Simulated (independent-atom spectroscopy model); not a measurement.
Model calculation of the refractive index n = 1 − δ + i β from Henke atomic scattering factors, independent atoms; the tables cover 30 eV to 30 keV.

The intended calculation: PrP₂, density 5.069 g/cm³, photon energy 1486.7 eV.

Question: This was typed. What does the program do?

```yaml
formula: PrP2
density: 5.069   # g/cm3
photon_energy: 1.4867   # eV
```

Answer: It refuses the input: photon energy outside the tables. The energy was typed in keV where eV is read. The sound input gives δ = 3.294e-04 and β = 1.302e-04.
